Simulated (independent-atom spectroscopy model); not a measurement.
YbBi₂IO₄: calculated X-ray and electron spectroscopy data

Density 9.057 g/cm³ (from a cell in the Crystallography Open Database); formula mass 782 g/mol; mass fractions Yb 22.1 %, Bi 53.5 %, I 16.2 %, O 8.2 %.

**Electron-excited X-ray lines.** Line intensities are computed for a thin foil, without absorption or detector efficiency. Only a fixed set of main lines is modelled (Kα, Kβ; from Sc Lℓ, Lη, Lα, Lβ1-4,6,15, Lγ1-3; from Gd Mα and Mβ, which are rough), and Siegbahn partners within 80 eV are merged at their weighted mean. Lines under 0.5 % are left out.

Conditions: 200 keV beam, spectrum up to 10 keV.

```tsv
energy (keV)	assignment	relative intensity
0.525	O Kα1,2	62.2
1.522	Yb Mα1,2	50.6
1.570	Yb Mβ	13.1
2.422	Bi Mα1,2	100.0
2.525	Bi Mβ	51.0
3.485	I Lℓ	1.1
3.936	I Lα1,2	27.8
4.221	I Lβ1	12.5
4.292	I Lβ3,4	5.1
4.508	I Lβ2,15	3.9
4.803	I Lγ1	1.8
5.065	I Lγ2,3	1.1
6.545	Yb Lℓ	1.3
7.411	Yb Lα1,2	30.3
8.313	Yb Lβ4	2.5
8.402	Yb Lβ1	12.7
8.537	Yb Lβ3	3.3
8.757	Yb Lβ2,15	5.2
9.419	Bi Lℓ	3.2
9.780	Yb Lγ1	2.3
```

**Photoelectron survey.** Peak areas are calculated for a homogeneous solid (computed cross sections, dipole angular factors, TPP-2M paths, tabulated binding energies of the elements, no chemical shifts). The TPP-2M gap parameter is set to 0, which shortens the paths if the solid is an insulator. Listed are full shells bound by more than 14 eV, with kinetic energy above 150 eV and area above 1 % of the strongest (a doublet is listed only if both partners pass the cuts on binding and kinetic energy, and then whole if its stronger partner passes 1 %); Auger lines and the 2s levels of N, O and F are left out, and shallow levels are bands in real solids.

Conditions: photon energy 1486.7 eV, 90° between source and analyser.

```csv
binding energy (eV),assignment,relative intensity
23.8,Bi 5d5/2,14.6
24.1,Yb 5p3/2,2.6
26.9,Bi 5d3/2,10.1
30.3,Yb 5p1/2,1.3
48.9,I 4d5/2,9.9
50.6,I 4d3/2,6.9
52.0,Yb 5s,1.4
92.6,Bi 5p3/2,11.7
119.0,Bi 5p1/2,4.5
123.0,I 4p,14.0
157.0,Bi 4f7/2,100.0
159.3,Bi 5s,4.7
162.3,Bi 4f5/2,78.3
182.4,Yb 4d5/2,30.7
186.0,I 4s,4.1
191.2,Yb 4d3/2,21.1
339.7,Yb 4p3/2,16.8
388.7,Yb 4p1/2,7.1
440.1,Bi 4d5/2,84.0
464.0,Bi 4d3/2,54.4
480.5,Yb 4s,6.0
532.0,O 1s,39.5
619.3,I 3d5/2,53.1
630.8,I 3d3/2,36.4
678.8,Bi 4p3/2,34.6
805.2,Bi 4p1/2,9.8
875.0,I 3p3/2,24.2
931.0,I 3p1/2,10.7
939.0,Bi 4s,8.8
1072.0,I 3s,6.9
```

**Photon attenuation.** Mixture-rule values, computed from tabulated elemental coefficients (Elam et al. 2002): photoabsorption, coherent and incoherent scattering.

```
hν (keV)  μ/ρ (cm²/g)  half-value layer (mm)  photo (%)  coherent (%)  incoherent (%)
    36.8        16.88                 0.0454       94.4           5.0             0.6
      40        13.60                 0.0563       93.8           5.5             0.7
    42.7        11.47                 0.0667       93.2           5.9             0.9
      80        3.461                  0.221       89.7           7.2             3.1
     100        4.254                  0.180       93.5           4.0             2.5
   122.1        2.571                  0.298       91.3           4.7             4.0
   140.5        1.813                  0.422       89.2           5.2             5.6
     200       0.7738                  0.989       81.3           6.5            12.2
     511       0.1356                   5.64       42.3           6.4            51.3
     568       0.1185                   6.46       37.7           6.0            56.3
```
